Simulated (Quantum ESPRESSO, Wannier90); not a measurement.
**WS₂ monolayer: Wannier90 run**

```yaml
crystal:
  lattice:
    - [3.18422, 0.00000, 0.00000]
    - [-1.59211, 2.75762, 0.00000]
    - [0.00000, 0.00000, 17.11998]
  atoms:
    - { symbol: W, position: [0.66667, 0.33333, 0.00000] }
    - { symbol: S, position: [0.33333, 0.66667, 0.90888] }
    - { symbol: S, position: [0.33333, 0.66667, 0.09112] }
```

Cell from Materials Project (mp-224), symmetrised, no further relaxation. Computed values, not measurements, from PBEsol: Quantum ESPRESSO (norm-conserving PseudoDojo potentials, cutoff 60 Ry, no spin polarisation, no spin-orbit coupling) on a Γ-centred 12×12×1 mesh, then Wannier90. Density: 12×12×1 mesh, cold smearing 0.01 Ry. The layer is cut from the bulk entry, unrelaxed, and repeats every 17.1 Å along c. Spin-orbit coupling is left out although heavy elements are present.

The plane-wave run has 27 bands and 26 electrons a cell. On the energy scale of pw.x, whose zero is arbitrary, the valence-band maximum lies at 0.17 eV.

Isolated groups of bands, relative to the valence-band maximum (bands from 14 on overlap up to the last one computed):

| bands | from (eV) | to (eV) | filling | weight on atomic waves |
|---|---|---|---|---|
| 1 | -73.99 | -73.97 | filled | W 5s 97 % |
| 2–4 | -38.40 | -38.07 | filled | W 5p 98 % |
| 5–6 | -14.76 | -12.18 | filled | S 3s 77 %, W 5d 11 %, W 6s 8 % |
| 7–13 | -6.51 | 0.00 | filled | S 3p 60 %, W 5d 32 % |

Input w.win, without the blocks of cell, atoms and k-points (144 lines):

```
num_bands = 21
num_wann = 11
exclude_bands = 1-6
num_iter = 800
conv_tol = 1.0e-6
conv_window = 4
dis_num_iter = 1000
dis_conv_tol = 1.0e-6
dis_froz_max = 7.44
write_hr = true
write_u_matrices = true
begin projections
f=-0.33533,0.32345,-0.00239: d
f=0.33250,-0.34069,-0.09374: p
f=0.33606,-0.32504,0.08854: p
end projections
mp_grid = 12 12 1
```

wannier90.x stops with:
```
dis_windows: More states in the frozen window than target WFs
```
At some k-point more bands lie below dis_froz_max than there are Wannier functions, and every frozen state has to fit into the subspace. Mended as below, all else unchanged, the run goes through (Ω_I = 18.9 Å²) and follows the plane-wave bands to 0.7 meV rms (states up to 2.8 eV relative to the valence-band maximum).
```
dis_froz_max = 3.44
```
